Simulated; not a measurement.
## ZnO and its competing phases

All numbers below come from DFT PBE, scalar-relativistic, plane waves, PAW. All cells share a 420 eV cutoff and Γ-centred k meshes spaced at most about 0.3 Å⁻¹ (2π included). No spin polarisation.

The zero of energy is the elements' standard structures at the same level (O₂ as a molecule); no fitted shifts are applied.

These are static total energies at zero pressure. Weakly bound directions are ill-defined at this level, which has no dispersion term (P6/mmm), and this can change margins and order among such cells.

The competitors are the elements and 3 reference phases of this chemical system (from databases or known types: Zn5O12, ZnO, ZnO2), relaxed at the same level; other known phases may be missing.

The candidate was reached from: random cell.

```xyz
2
Lattice="4.9341 0.0000 0.0000 -2.4670 4.2730 0.0000 0.0000 0.0000 3.4590" Properties=species:S:1:pos:R:3 pbc="T T T"
Zn    0.0000    0.0000    0.0000
O     0.0000    0.0000    1.7295
```

Question: Is it stable, and against what?

Answer: Not the lowest form: another structure of the same formula lies lower. Its formation energy is -0.729 eV/atom. The lowest competing phase at this composition is this:

```json
{"phase": "ZnO", "space group": "P6_3mc (No. 186)", "source": "COD", "share of atoms": "1.0000", "ΔE_f (eV/atom)": "-1.424"}
```

The candidate lies 0.69 eV/atom above this phase (0.70 eV/atom from unrounded values). The candidate matches no cell in the subsets of the Crystallography Open Database and the Materials Project at hand. A phase this far over the hull is unlikely to be made.
